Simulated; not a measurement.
# Au2S3: a bulk modulus from differences

It was reached by relaxing an invented guess, and it needn't be the stable form of this composition.

Theory: DFT PBE, scalar-relativistic, plane waves, PAW. Plane waves to 420 eV, a 6×6×6 mesh through Γ for the 5-atom cell and 0.02 eV Gaussian smearing; no spin polarisation.

```yaml
crystal:
  lattice:
    - [0.00000, 5.92974, 3.05740]
    - [3.66709, 0.00000, 3.05740]
    - [3.66709, 5.92974, 0.00000]
  atoms:
    - { symbol: S, position: [0.65511, 0.65511, 0.34489] }
    - { symbol: S, position: [0.55501, 0.29138, 0.70862] }
    - { symbol: S, position: [0.29138, 0.55501, 0.44499] }
    - { symbol: Au, position: [0.96979, 0.96979, 0.53021] }
    - { symbol: Au, position: [0.46979, 0.46979, 0.03021] }
```

The cell was set to several volumes, with shape and atoms relaxed at each where symmetry leaves them free. Pressure is positive in compression, and energies count from the lowest row.

```csv
row,V (Å³/atom),P (GPa),ΔE (meV/atom),gap on mesh (eV)
1,23.402,3.41,30.8,0.21
2,24.200,?,?,?
3,24.998,1.46,6.6,0.61
4,25.795,0.63,1.5,0.76
5,26.593,-0.01,0.0,0.88
6,27.391,-0.41,1.1,1.00
7,28.189,-0.67,4.0,1.11
8,29.252,-0.81,9.0,1.20
```

Task: Find B = −V·ΔP/ΔV from rows 4 and 6 and from rows 1 and 3, and from the two its slope B′ and its value B0 at zero pressure.

Result: Rows 4 and 6 give −(25.795 + 27.391)/2 × (-0.41 − (0.63))/(27.391 − 25.795) = 17.3 GPa at a mean pressure of 0.11 GPa. Rows 1 and 3 give −(23.402 + 24.998)/2 × (1.46 − (3.41))/(24.998 − 23.402) = 29.6 GPa at a mean pressure of 2.44 GPa. So B′ = (29.6 − 17.3)/(2.44 − (0.11)) = 5.28 and B0 = 17.3 − 5.28 × (0.11) = 16.7 GPa. A third-order Birch–Murnaghan fit to all the energies gives B0 = 16.0 GPa and B′ = 9.4.

Task: Estimate the pressure and energy of row 2.

Result: From row 5, V0 = 26.593 × (1 + (-0.01)/16.7) = 26.577 Å³/atom. Murnaghan's form P = (B0/B′)·[(V0/V)^B′ − 1] gives (16.7/5.28) × [(26.577/24.200)^5.28 − 1] = 2.02 GPa; the computed pressure is 2.44 GPa, so the estimate is off by -0.42 GPa. The work of compression from row 3, with the mean of the two pressures, gives ΔE = 6.6 + (2.02 + 1.46)/2 × (24.998 − 24.200)/160.2 × 1000 = 15.3 meV/atom (1 eV/Å³ = 160.2 GPa); the computed value is 16.2 meV/atom.

Task: Fit the gap against pressure through the other rows and estimate it at the computed pressure of row 2.

Result: Over the 7 rows the mean pressure is 0.5143 GPa and the mean gap is 0.824 eV. The sums of products of deviations are S_xx = 13.58 and S_xy = -3.016, so the slope is -3.016/13.58 = -0.2221 (r = -0.99, rms misfit 0.04 eV). At 2.44 GPa the line gives 0.824 + (-0.2221) × (2.44 − 0.5143) = 0.40 eV. The computed value is 0.43 eV, so the line is off by -0.03 eV, no more than the largest miss among the fitted rows (0.08 eV).

Spin–orbit coupling, which can matter for Au, is left out. Kohn–Sham gaps at this level usually fall short of measured ones. All volumes keep the k mesh of the relaxed cell. A later test with randomly moved atoms came back to the same energy, though modes that don't fit the test's cell weren't probed.

Cost: 9 of the runs behind this (inputs of 5 atoms; 1 unconverged or failed) lasted 79 s to 2.4 min of wall time each (median 95 s), on one thread of Arm Neoverse V1. Among them: PBE cell relaxation, 83 s; PBE fixed-volume relaxation (7 runs), 87 s to 2.4 min each. Launch command: `dft run input.yaml --threads 1 --pin off --max-ram 2560MiB --backend cpu --events-out ev --progress --plain --runs-dir out`. The times give a sense of scale, and aren't a controlled comparison. The hosts were shared, and the program was a development build.
